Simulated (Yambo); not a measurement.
Yambo run on a free-standing PdS2 monolayer (symmetry P2_1/c, slab cell 14.2 Å high). The wavefunctions are norm-conserving PBEsol (Quantum ESPRESSO, 82 Ry, without SOC) ones on a 4×4×1 mesh (30 occupied bands); a = 5.501 Å, b = 5.400 Å, c = 14.200 Å, α = 90.00°, β = 90.00°, γ = 90.00°.

Yambo input:

```
rim_cut
gw0
dyson
el_el_corr
HF_and_locXC
ppa
em1d
rim_w
RandQpts= 1000000
RandGvec= 2 Ry
CUTGeo= "slab z"
EXXRLvcs= 82 Ry
VXCRLvcs= 328 Ry
Chimod= "HARTREE"
% BndsRnXp
 9 | 71 |
%
NGsBlkXp= 5 Ry
% LongDrXp
 1.0 | 1.0 | 0.0 |
%
RandGvecW= 347 mRy
PPAPntXp= 27.2114 eV
% GbndRnge
 1 | 71 |
%
GTermKind= "BG"
DysSolver= "n"
ExtendOut
% QPkrange
 1 | 1 | 30 | 30 |
 2 | 2 | 30 | 31 |
 9 | 9 | 31 | 31 |
%
```

k points by index: 1 = Γ, 2 = (0, 0.25), 9 = (-0.5, -0.5).

Resulting energies as the program prints them:

```
#    K-point    Band    Eo [eV]    E [eV]    E-Eo [eV]    Vxc [eV]    Vnlxc [eV]    Sc|Eo [eV]    Sc|E [eV]    dSc/dw|Eo [eV]    Re(Z)    Im(Z)
#
    1    30    0.000000    -0.261780    -0.261780    -17.16714    -20.77993    3.254133    3.351009    -10.05476    0.730173    -0.003585
    2    30    -0.014155    -0.268312    -0.254156    -16.28282    -19.59249    2.963326    3.055520    -9.856249    0.734084    -0.003556
    2    31    1.806223    2.873003    1.066780    -17.34534    -14.13441    -1.760588    -2.144156    -9.780906    0.735578    -0.003659
    9    31    1.282519    2.391895    1.109376    -19.44775    -16.51987    -1.414826    -1.818496    -9.898750    0.733243    -0.003593
```
(The two width columns are left out.) Convergence of these settings isn't established.

Geometry relaxed with PBEsol.

This is a model layer cut from the bulk structure; whether it is stable on its own was not checked.
